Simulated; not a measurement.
In plane-wave PAW r²SCAN, MgAl$_{2}$Ge$_{2}$ in the trigonal phase (P-3m1; Mg on 1a, Al on 2d, Ge on 2d) relaxes to a = 4.093 Å, c = 6.770 Å. Mg has 6 nearest neighbours from 2.88 Å (octahedral); Al has 4 nearest neighbours from 2.51 Å (tetrahedral). Against the elements it lies at -131 meV/atom, with no fitted shifts.

Electronic character: metallic (no gap).

The first step of the workflow began from a Materials Project structure, measured or hypothetical; the Crystallography Open Database copy checked does not list it. Its standing as an ambient phase is unchecked. Symmetry was held in the r²SCAN relaxation; its stability against distortions is not shown here. The references are the lowest solids computed at this level, not always the standard phases. Scalar-relativistic: spin–orbit coupling is off unless named, which matters more the heavier the elements.

Potentials: the earlier of the program's two PAW sets. The files were generated under PBE; for other functionals the program regenerates the frozen cores, and for LDA and PBEsol the local potential too.
